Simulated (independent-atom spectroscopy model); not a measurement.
Calculated core-loss signals from Born partial cross sections, each subshell integrated from its own tabulated edge; fine structure, white lines and giant resonances are missing. Listed are K, p, d and f edges from 35 to 3200 eV; where a pair is split by more than 0.35 of the window only the lower edge is given, and overlap of windows is ignored. Conditions: 100 keV beam, collection semi-angle 50 mrad, window 50 eV.

Problem. Which composition gives this spectrum?

| edge (eV) | relative intensity |
| --- | --- |
| 58 | 100.0 |
| 368 | 7.7 |
| 454 | 17.6 |
| 573 | 1.4 |

In this model the signal per atom, relative to the largest, is 1.00 for the peak at 58, 0.0881 for the peak at 454.

A. Ti₃Ag
B. TiAg
C. Ti₂Ag
D. Ti₃Ag₂

Solution. C. Assignments: 58 Ag N2,3, 368 Ag M4,5, 454 Ti L2,3, 573 Ag M3. Intensity over signal per atom gives Ag 100.0/1.00 ≈ 100, Ti 17.6/0.0881 ≈ 200, in the ratio 1 : 2.
